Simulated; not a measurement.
In2Co3S2:
```xyz
7
Lattice="2.6504 1.5302 4.6045 -2.6504 1.5302 4.6045 0.0000 -3.0605 4.6045" Properties=species:S:1:pos:R:3 pbc="T T T"
In     0.0000     0.0000     0.0000
Co     1.3252     0.7651     2.3022
Co    -1.3252     0.7651     2.3022
Co     0.0000    -1.5302     2.3022
S      0.0000     0.0000     3.8451
S      0.0000     0.0000     9.9684
In     0.0000     0.0000     6.9067
```
The run is spin-polarised; directions of the spins, atom by atom: 0 ↑ ↑ ↑ 0 0 0.

Relaxed with r²SCAN. Special points in fractions of this cell's reciprocal vectors: Γ (0.000, 0.000, 0.000); T (0.500, 0.500, 0.500); H2 (0.760, 0.240, 0.500); H0 (0.500, -0.240, 0.240); L (0.500, 0.000, 0.000); S0 (0.370, -0.370, 0.000); S2 (0.630, 0.000, 0.370); F (0.500, 0.000, 0.500).

**Question.** List the band energies nearest the Fermi level at these points for r²SCAN (plane waves, PAW).

**Answer.** In eV from the Fermi level; about four levels below and three above (degenerate sets whole), none deeper than 8.9 eV; points with the same levels are listed once.

| k | below | above |
|---|---|---|
| Γ ↑ | -1.35 -1.35 -1.10 -0.40 -0.40 | 0.35 0.91 4.46 4.46 |
| T ↑ | -1.69 -1.10 -0.16 -0.16 | 0.61 0.61 2.39 |
| H2 ↑ | -1.63 -1.32 -1.22 -0.05 | 0.04 2.29 2.71 |
| L ↑ | -1.69 -1.37 -0.42 -0.39 | 0.98 1.16 2.23 |
| S0 ↑ | -1.60 -1.31 -1.09 -0.50 | 0.63 2.25 2.78 |
| F ↑ | -1.49 -1.41 -1.05 -0.94 | 1.28 1.64 2.78 |
| Γ ↓ | -1.48 -1.48 -1.48 -0.85 -0.85 -0.78 | 0.55 0.57 0.57 |
| T ↓ | -1.45 -0.88 -0.88 -0.79 | 0.37 0.37 0.53 0.53 |
| H2 ↓ | -1.07 -0.88 -0.72 -0.13 | 0.06 0.66 1.27 |
| L ↓ | -0.92 -0.84 -0.75 -0.37 | 0.36 0.91 1.35 |
| S0 ↓ | -0.87 -0.84 -0.03 -0.02 | 0.63 1.02 1.67 |
| F ↓ | -0.95 -0.71 -0.47 -0.26 | 0.28 0.65 0.77 |

Space group R-3m. The workflow started from an entry of the Crystallography Open Database (COD). Whether it is the stable phase at ambient conditions was not checked. The r²SCAN relaxation kept the symmetry of its start; whether a distortion lowers the energy is not shown. Spin order of the final state: ferromagnetic, not a proven ground state. Other orbital occupations within this spin state were not tried. No Hubbard U is applied. The compound may be a true metal, but semilocal functionals without U, or a wrong spin order, can also close a gap. Scalar-relativistic: spin–orbit coupling is off unless named, which matters more the heavier the elements.

Potentials: the later of the program's two PAW sets.
